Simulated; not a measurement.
Starting cell, hypothetical SnO₂ (space group P4_2/nmc):

```
SnO2
1.0
    3.59271     0.00000     0.00000
    0.00000     3.59271     0.00000
    0.00000     0.00000     5.53234
Sn O
2 4
Direct
  0.00000   0.00000   0.00000
  0.50000   0.50000   0.50000
  0.00000   0.50000   0.17682
  0.00000   0.50000   0.67682
  0.50000   0.00000   0.32318
  0.50000   0.00000   0.82318
```

The atoms are displaced by Q × the pattern below (from a DFPT mode at Γ, largest move 1; Q in Å), at fixed cell. It is one choice among 2 degenerate patterns.

| atom | x | y | z |
|---|---|---|---|
| Sn1 | 0.000 | 0.042 | 0.000 |
| Sn2 | 0.000 | -0.042 | 0.000 |
| O3 | 0.000 | -0.028 | 0.000 |
| O4 | 0.000 | 1.000 | 0.000 |
| O5 | 0.000 | 0.028 | 0.000 |
| O6 | 0.000 | -1.000 | 0.000 |

Calculation: PBE (plane waves to 420 eV, PAW, scalar-relativistic). k mesh 9×9×6 (Γ-centred), Fermi-Dirac smearing 0.05 eV. Energies are smeared free energies. SnO2 was placed on the given prototype; in this space group it isn't among the measured cells at hand, so it is a hypothetical phase, unless it forms under other conditions; the measured ambient cells at hand have space group No. 136. SnO2 was relaxed with its symmetry unable to fall. ΔE is measured from the undisplaced structure.

```tsv
Q (Å)	ΔE (meV/cell)
-0.1000	68.9
-0.0833	withheld
-0.0667	30.5
-0.0500	17.1
-0.0333	7.6
-0.0167	1.9
0.0000	0.0
0.0167	1.9
0.0333	7.6
0.0500	17.1
0.0667	30.5
0.0833	withheld
0.1000	68.9
```

Problem. Fit an even polynomial form (powers 2, 4) to the given rows and predict ΔE at Q = 0.0833.

Solution. Least squares on the 11 given rows: ΔE = (6828)·Q² + (6160)·Q⁴, in meV/cell with Q in Å; root-mean-square residual 0.01 meV/cell. At 0.0833 the fit gives 47.7 meV/cell; the calculation gives 47.7 meV/cell, the same to the digits shown. The quadratic term alone would give 47.4 meV/cell.

(A displaced cell: forces are minus the slopes of the energy, force constants its curvatures, and phonons follow from these.)
